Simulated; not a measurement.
Starting cell, HgSe (zinc blende):

```yaml
crystal:
  lattice:
    - [0.00000, 3.09174, 3.09174]
    - [3.09174, 0.00000, 3.09174]
    - [3.09174, 3.09174, 0.00000]
  atoms:
    - { symbol: Se, position: [0.25000, 0.25000, 0.25000] }
    - { symbol: Hg, position: [0.00000, 0.00000, 0.00000] }
```

Scan: atom 2 (Hg, nearest neighbour Se at 2.678 Å; its periodic images, 4.4 Å or more away, move with it) is displaced along Cartesian z, direction (0.000, 0.000, 1.000) in Cartesian axes, by s. The other atoms stay.

Computed with r2SCAN (plane waves to 500 eV, PAW, scalar-relativistic). k mesh 8×8×8 (Γ-centred), Fermi-Dirac smearing 0.05 eV. The energy includes the smearing's −TS. With partly filled bands, energies and forces of such displacements shift with the k mesh and the smearing. At this level the bands of HgSe touch or barely overlap. HgSe was relaxed with its symmetry unable to fall. Spin-orbit coupling is left out, though Hg is heavy. The zero of ΔE is the undisplaced structure. The last digit holds for this mesh only.

```json
[
 {"s (Å)": "-0.540", "ΔE (meV/cell)": "376.3"},
 {"s (Å)": "-0.432", "ΔE (meV/cell)": "243.5"},
 {"s (Å)": "-0.324", "ΔE (meV/cell)": "139.5"},
 {"s (Å)": "-0.216", "ΔE (meV/cell)": "withheld"},
 {"s (Å)": "-0.108", "ΔE (meV/cell)": "16.1"},
 {"s (Å)": "0.000", "ΔE (meV/cell)": "0.0"},
 {"s (Å)": "0.108", "ΔE (meV/cell)": "16.1"},
 {"s (Å)": "0.216", "ΔE (meV/cell)": "withheld"},
 {"s (Å)": "0.324", "ΔE (meV/cell)": "139.5"},
 {"s (Å)": "0.432", "ΔE (meV/cell)": "243.5"},
 {"s (Å)": "0.540", "ΔE (meV/cell)": "376.3"}
]
```

Fit an even polynomial form (powers 2, 4, 6) to the given rows and predict ΔE at s = -0.216.

Least squares on the 9 given rows: ΔE = (1378)·s² + (-559.5)·s⁴ + (887.5)·s⁶, in meV/cell with s in Å; root-mean-square residual 0.06 meV/cell. At -0.216 the fit gives 63.2 meV/cell; the calculation gives 63.4 meV/cell, so the interpolation is off by -0.2 (-0.3 %). The quadratic term alone would give 64.3 meV/cell.

(A displaced cell: forces are minus the slopes of the energy, force constants its curvatures, and phonons follow from these.)
